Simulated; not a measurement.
MgTe (rock salt, Fm-3m) at seven volumes, plane-wave PAW HSE06, scaled uniformly. One row is withheld.

```json
[
 {"V (Å³/atom)": "23.738", "P (GPa)": "5.79", "gap on the k-mesh (eV)": "1.15"},
 {"V (Å³/atom)": "24.521", "P (GPa)": "?", "gap on the k-mesh (eV)": "?"},
 {"V (Å³/atom)": "25.303", "P (GPa)": "1.63", "gap on the k-mesh (eV)": "1.10"},
 {"V (Å³/atom)": "26.086", "P (GPa)": "-0.01", "gap on the k-mesh (eV)": "1.08"},
 {"V (Å³/atom)": "26.868", "P (GPa)": "-1.41", "gap on the k-mesh (eV)": "1.06"},
 {"V (Å³/atom)": "27.651", "P (GPa)": "-2.62", "gap on the k-mesh (eV)": "1.04"},
 {"V (Å³/atom)": "28.434", "P (GPa)": "-3.65", "gap on the k-mesh (eV)": "1.01"}
]
```

Question: Fit the shown pressures and predict the withheld one.

Answer: P = (3/2)B₀(x^(7/2) − x^(5/2))[1 + (3/4)(B′ − 4)(x − 1)] with x = (V₀/V)^(2/3). Least squares on the six rows gives V₀ = 26.081 Å³/atom, B₀ = 50.6 GPa, B′ = 4.16. At V = 24.521, x = 1.0420 and P = 3.55 GPa. The run itself gave 3.55 GPa.

Question: Do the same for the gap.

Answer: A parabola in y = ln(V/V₀) gives E_g = 1.08 + (-0.8)y + (0)y² eV; at y = -0.0617 that is 1.13 eV. The run gave 1.13 eV.

The cell is a constructed one: a structure type filled with these elements; the Crystallography Open Database copy checked does not list it. COD files the formula under space group No. 186, so this cell is another polymorph or a model. Whether it is the stable phase at ambient conditions was not checked. Symmetry was held in the HSE06 relaxation; whether a distortion lowers the energy is not shown. Scalar-relativistic: spin–orbit coupling is off unless named, which matters more the heavier the elements.

Potentials: the later of the program's two PAW sets.
